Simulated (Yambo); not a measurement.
Yambo run on GeS2 (space group P4_2/nmc, No. 137). The wavefunctions are PBE (stringent potentials; Quantum ESPRESSO, PseudoDojo norm-conserving, 124 Ry, no spin-orbit coupling) ones on a 4×4×1 mesh (34 occupied bands); a = 3.488 Å, b = 3.488 Å, c = 10.826 Å, α = 90.00°, β = 90.00°, γ = 90.00°.

Yambo input:

```
rim_cut
gw0
dyson
el_el_corr
HF_and_locXC
ppa
em1d
RandQpts= 1000000
RandGvec= 1 Ry
EXXRLvcs= 124 Ry
VXCRLvcs= 496 Ry
Chimod= "HARTREE"
% BndsRnXp
 9 | 458 |
%
NGsBlkXp= 12 Ry
% LongDrXp
 1.0 | 1.0 | 1.0 |
%
PPAPntXp= 27.2114 eV
% GbndRnge
 1 | 458 |
%
GTermKind= "none"
DysSolver= "n"
ExtendOut
% QPkrange
 1 | 1 | 34 | 35 |
 3 | 3 | 34 | 34 |
%
```

k points by index: 1 = Γ, 3 = X.

The o-*.qp file then holds:

```
#    K-point    Band    Eo [eV]    E [eV]    E-Eo [eV]    Vxc [eV]    Vnlxc [eV]    Sc|Eo [eV]    Sc|E [eV]    dSc/dw|Eo [eV]    Re(Z)    Im(Z)
#
    1    34    -0.136122    -1.022957    -0.886834    -13.51429    -16.47124    1.809871    2.070124    -7.984572    0.773137    -0.001464
    1    35    1.091765    1.474097    0.382333    -13.09277    -8.874826    -3.737215    -3.835609    -7.001108    0.795362    -0.001329
    3    34    0.000000    -0.934254    -0.934254    -13.38663    -16.59329    1.995461    2.272397    -8.065108    0.771371    -0.001519
```
(The two width columns are left out.) Convergence of these settings isn't established.

Geometry relaxed with PBE+D3(BJ).

The structure is a Materials Project entry; no match was found in the copy of COD used, and its stability was not checked.
